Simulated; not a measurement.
**PaBr3O, a database entry at a rescaled volume**

```xyz
10
Lattice="0.0000 3.9205 0.0000 8.5637 -1.9603 0.0000 3.7953 0.0000 -8.6582" Properties=species:S:1:pos:R:3 pbc="T T T"
O     6.1539    1.9603   -5.0131
O     6.2051    0.0000   -3.6451
Pa    5.9564    0.0000   -5.9300
Pa    6.4026    1.9603   -2.7282
Br    8.5004    0.0000   -6.4980
Br    3.8586    1.9603   -2.1602
Br    5.5474    1.9603   -8.0876
Br    6.8116    0.0000   -0.5706
Br    3.2862    0.0000   -5.6252
Br    9.0728    1.9603   -3.0330
```

The numbers come from plane-wave PAW DFT: r2SCAN, no spin polarisation, 500 eV, 7×7×3 Γ-centred k points, fermi-dirac occupations (width 0.0157 eV). Nothing was relaxed.

Problem. Describe some of the short contacts.

Solution. O–Pa at 2.17 Å: least valence density 0.80 e/Å³ and ELF 0.36 there. O–O at 2.39 Å: least valence density 0.25 e/Å³ and ELF 0.08 there, a closed-shell (ionic or weak) contact. Br–Pa at 2.61 Å: least valence density 0.61 e/Å³ and ELF 0.43 there. Both are smooth PAW fields, read partly inside the augmentation spheres.

Problem. Where is the largest force?

Solution. The largest is on Pa3 (and as large on other atoms): 0.85 eV/Å, components (-0.85, 0.00, 0.09). It makes 93° with the line to a nearest neighbour, O1 at 2.17 Å.

Problem. Which element gives electrons and which takes them?

Solution. Bader charges in e: Pa +2.68, Br -0.54 to -0.46, O -1.19. In the mean Pa gives up most and O takes most.

Problem. What is the band gap?

Solution. The gap is 1.97 eV, direct at the points sampled.

Problem. What does the stress say?

Solution. The pressure is 1.9 GPa (compression positive), so with the atoms held at these fractions the cell would first expand; the forces are large, so a full relaxation may end otherwise. The principal stresses 0.3, 2.6, 2.8 GPa differ, so its shape would change too.

Origin: a database entry at a rescaled volume.

Timing: the run behind this (10 atoms in its input) took 5.8 min on one thread (processor not recorded). The program was a development build.
